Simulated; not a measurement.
LuAlN₂:
```xyz
4
Lattice="3.3980 0.0000 0.0000 -1.6990 2.9428 0.0000 0.0000 0.0000 5.3442" Properties=species:S:1:pos:R:3 pbc="T T T"
Lu     0.0000     1.9618     5.3140
N      0.0000     1.9618     2.2112
Al     1.6990     0.9809     2.7064
N      1.6990     0.9809     4.5720
```

Relaxed with PBEsol. Special points in fractions of this cell's reciprocal vectors: Γ (0.000, 0.000, 0.000); M (0.500, 0.000, 0.000); K (0.333, 0.333, 0.000); A (0.000, 0.000, 0.500); L (0.500, 0.000, 0.500); H (0.333, 0.333, 0.500).

List the band energies nearest the valence-band maximum at these points for DFT-PBEsol with PAW potentials.

In eV from the valence-band maximum; about four levels below and three above (degenerate sets whole), none deeper than 8.9 eV; points with the same levels are listed once.

| k | below | above |
|---|---|---|
| Γ | -1.44 -1.44 -0.95 -0.95 -0.68 | 2.11 6.14 6.14 |
| M | -1.72 -1.64 -0.69 -0.44 | 3.47 4.25 6.31 |
| K | -1.80 -1.77 -1.25 -0.31 | 3.11 5.04 6.05 |
| A | -1.54 -1.54 -0.91 -0.91 | 3.69 5.22 6.59 6.59 |
| L | -1.95 -1.76 -0.33 -0.27 | 3.53 4.01 5.93 |
| H | -1.93 -1.27 -1.00 0.00 | 3.05 4.28 6.92 |

Space group P3m1. The start of the workflow was typed in or built on a structure type; neither database checked (COD, Materials Project) lists it. Its standing as an ambient phase is unchecked. The PBEsol relaxation kept the symmetry of its start; its stability against distortions is not shown here. Scalar-relativistic: spin–orbit coupling is off unless named, which matters more the heavier the elements.

Potentials: the earlier of the program's two PAW sets. The files were generated under PBE; for other functionals the program regenerates the frozen cores, and for LDA and PBEsol the local potential too.
